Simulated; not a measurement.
Crystals of one structure type (bcc (W type)), relaxed and computed with an electronic-structure code at the LDA level (PAW).

| crystal | a (Å) | spin order and moments (μB) |
|---|---|---|
| Na | 4.053 | not spin-polarised |
| Ca | 4.216 | not spin-polarised |
| Cr | 2.788 | moments vanished |
| Fe | 2.751 | ferromagnetic; net 2.01 per atom; largest site about 2.1 |
| Rb | 5.371 | not spin-polarised |
| Nb | 3.248 | not spin-polarised |
| Ba | 4.751 | not spin-polarised |
| Ta | 3.253 | not spin-polarised |

Spin orders computed, not proven ground states: Fe, bcc (W type) ferromagnetic. Not the usual ambient phase: Ca, bcc (W type). Relaxed far from the usual cell of the phase: Ba, bcc (W type). Began spin-polarised and lost the moments: Cr, bcc (W type). All cells were relaxed under the symmetry of their starts (and spin orders); stability against distortions was not tested throughout. Rows with no word on spin ran without spin polarisation. Scalar-relativistic: spin–orbit coupling is off unless named, which matters more the heavier the elements.

Potentials: the earlier of the program's two PAW sets. The files were generated under PBE; for other functionals the program regenerates the frozen cores, and for LDA and PBEsol the local potential too.
